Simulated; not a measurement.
ZnS in space group P6_3mc (No. 186; Pearson symbol hP16) at seven volumes, DFT-LDA with PAW potentials, shape and atoms relaxed at each. One row is withheld.

| V (Å³/atom) | P (GPa) | gap on the k-mesh (eV) |
|---|---|---|
| 16.904 | ? | ? |
| 17.462 | 6.13 | 2.43 |
| 18.019 | 2.82 | 2.28 |
| 18.576 | 0.00 | 2.14 |
| 19.134 | -2.39 | 2.01 |
| 19.691 | -4.42 | 1.88 |
| 20.248 | -6.15 | 1.76 |

Task: Fit the shown pressures and predict the withheld one.

Result: Third-order Birch–Murnaghan: P = (3/2)B₀(x^(7/2) − x^(5/2))[1 + (3/4)(B′ − 4)(x − 1)] with x = (V₀/V)^(2/3). Least squares on the six rows gives V₀ = 18.577 Å³/atom, B₀ = 86.35 GPa, B′ = 4.43. At V = 16.904, x = 1.0649 and P = 10.05 GPa. The run itself gave 10.04 GPa.

Task: Do the same for the gap.

Result: A parabola in y = ln(V/V₀) gives E_g = 2.14 + (-4.6)y + (2)y² eV; at y = -0.0944 that is 2.59 eV. The run gave 2.58 eV.

The workflow started from an entry of the Crystallography Open Database (COD). Its sites differ from those of the usual phase in this space group: another stacking or structure type. The cell was relaxed with LDA under the symmetry of its start; its stability against distortions is not shown here.

Potentials: the later of the program's two PAW sets.
